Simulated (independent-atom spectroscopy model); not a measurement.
Angle-resolved photoemission from 3.2 nm SnO₂ on Al₂O₃

Model calculation of the angle-resolved photoelectron peak ratio of a uniform film on a substrate, with effective attenuation lengths from TPP-2M inelastic mean free paths (nominal band gaps) corrected for elastic scattering by the single-scattering albedo, Dirac-Hartree-Slater cross sections, magic-angle geometry in the dipole approximation. Angles are from the surface normal. Film SnO₂ (6.17 g/cm³) on Al₂O₃ (3.95 g/cm³), photon energy 9251.7 eV, peaks Sn 2p3/2 (film) and Al 1s (substrate).

Attenuation lengths: 6.58 nm for the film peak in the film, 9.12 nm for the substrate peak in the film and 12.7 nm in the substrate.

The ratio is R = R∞·[1 − exp(−d/(L_f cos θ))]/exp(−d/(L_s cos θ)), with L_f and L_s the first two lengths and R∞ = 2.434 the ratio of the bulk signals, which holds the third.

| emission angle (°) | film/substrate ratio |
| --- | --- |
| 0 | 1.33 |
| 10 | 1.35 |
| 20 | 1.43 |
| 30 | 1.57 |
| 40 | 1.81 |
| 45 | 1.99 |
| 50 | 2.23 |
| 55 | 2.56 |
